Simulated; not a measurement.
Data:

HfO₂:
```
HfO2
1.0
    5.04641     0.00000     0.00000
    0.00000     9.98273     0.00000
    0.00000     0.00000     5.21867
Hf O
8 16
Cartesian
  3.80613   1.15100   2.42306
  1.24029   8.83172   2.79561
  3.76349   8.83172   5.03240
  1.28292   1.15100   0.18627
  1.28292   3.84036   2.79561
  3.76349   6.14237   2.42306
  1.24029   6.14237   0.18627
  3.80613   3.84036   5.03240
  5.03362   4.75955   1.36517
  0.01279   5.22318   3.85350
  2.53600   5.22318   3.97450
  2.51041   4.75955   1.24417
  2.51041   0.23182   3.85350
  2.53600   9.75091   1.36517
  0.01279   9.75091   1.24417
  5.03362   0.23182   3.97450
  3.16807   2.89846   3.26131
  1.87834   7.08426   1.95736
  4.40154   7.08426   0.65198
  0.64487   2.89846   4.56669
  0.64487   2.09290   1.95736
  4.40154   7.88983   3.26131
  1.87834   7.88983   4.56669
  3.16807   2.09290   0.65198
```

This is the PBEsol-relaxed structure. Tensor components refer to the Cartesian frame of this cell.

Q: All from plane-wave PAW PBEsol, unless another level is named. Estimate the bulk modulus (Birch–Murnaghan fit).

A: 226 GPa.

Q: What about the elastic constants (relaxed ions, GPa)?

A: C11 = 387, C22 = 373, C33 = 450, C12 = 134, C13 = 140, C23 = 172, C44 = 135, C55 = 104, C66 = 99.6.

Space group Pbca. The workflow started from a Materials Project entry (that database holds measured and hypothetical structures alike); the Crystallography Open Database files this formula in space group No. 61, but the cells were not matched. It is not the phase usual at ambient conditions (space group No. 14, 29). The cell was relaxed with PBEsol under the symmetry of its start; whether a distortion lowers the energy is not shown. No spin polarisation was allowed. Spin–orbit coupling is left out wherever it is not named.

Potentials: the earlier of the program's two PAW sets. The files were generated under PBE; for other functionals the program regenerates the frozen cores, and for LDA and PBEsol the local potential too.
